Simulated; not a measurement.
Q: Name crystals whose computed values (plane-wave PAW r²SCAN) fall in these windows: electron conductivity mass (mₑ) 0.47 to 0.57; HSE06 gap (eV) 3.5 to 5.0.

A: 

| crystal | electron conductivity mass (mₑ) | HSE06 gap (eV) |
|---|---|---|
| SiS2, I-42d (Si on 4a, S on 8d) | 0.51 | 4.20 |
Others may fit too.

Standing as an ambient phase not checked: SiS2, I-42d (Si on 4a, S on 8d). The cell was relaxed under the symmetry of its start.

Potentials: the later of the program's two PAW sets.
